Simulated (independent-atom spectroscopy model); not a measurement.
Simulated: angle-resolved photoelectron peak ratio of a uniform film on a substrate, with effective attenuation lengths from TPP-2M inelastic mean free paths (nominal band gaps) corrected for elastic scattering by the single-scattering albedo, Dirac-Hartree-Slater cross sections, magic-angle geometry in the dipole approximation. Angles are from the surface normal. Film ZnSe (5 g/cm³) on Si (2.33 g/cm³), photon energy 1486.7 eV, peaks Zn 2p3/2 (film) and Si 2s (substrate).

Attenuation lengths: 0.897 nm for the film peak in the film, 2.10 nm for the substrate peak in the film and 2.75 nm in the substrate.

Problem. The model is R = R∞·[1 − exp(−d/(L_f cos θ))]/exp(−d/(L_s cos θ)), with L_f and L_s the lengths of the film and substrate peaks in the film, and R∞ = 2.696 the ratio of the two bulk signals. How thick is the film?

```
emission angle (°)  film/substrate ratio
                 0                  13.9
                10                  14.3
                20                  15.6
                30                  18.2
                40                  23.5
                45                  28.2
                50                  35.7
                55                  48.9
```

Solution. d = 3.5 nm. At normal emission 1 − exp(−d/L_f) = 0.980 and exp(−d/L_s) = 0.190, which gives R ≈ 13.9.
